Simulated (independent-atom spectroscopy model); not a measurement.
Calculated: angle-resolved photoelectron peak ratio of a uniform film on a substrate, with effective attenuation lengths from TPP-2M inelastic mean free paths (nominal band gaps) corrected for elastic scattering by the single-scattering albedo, Dirac-Hartree-Slater cross sections, magic-angle geometry in the dipole approximation. Angles are from the surface normal. Film Hf (12.48 g/cm³) on GaN (6.15 g/cm³), photon energy 9251.7 eV, peaks Hf 3p3/2 (film) and Ga 2s (substrate).

Attenuation lengths: 8.55 nm for the film peak in the film, 9.44 nm for the substrate peak in the film and 9.61 nm in the substrate.

Problem. The model is R = R∞·[1 − exp(−d/(L_f cos θ))]/exp(−d/(L_s cos θ)), with L_f and L_s the lengths of the film and substrate peaks in the film, and R∞ = 3.114 the ratio of the two bulk signals. How thick is the film?

```
emission angle (°)  film/substrate ratio
                 0                  52.1
                10                  54.6
                20                  63.1
                30                  82.5
                40                   128
                45                   176
                50                   265
```

Solution. d = 27 nm. At normal emission 1 − exp(−d/L_f) = 0.957 and exp(−d/L_s) = 0.0572, which gives R ≈ 52.1.
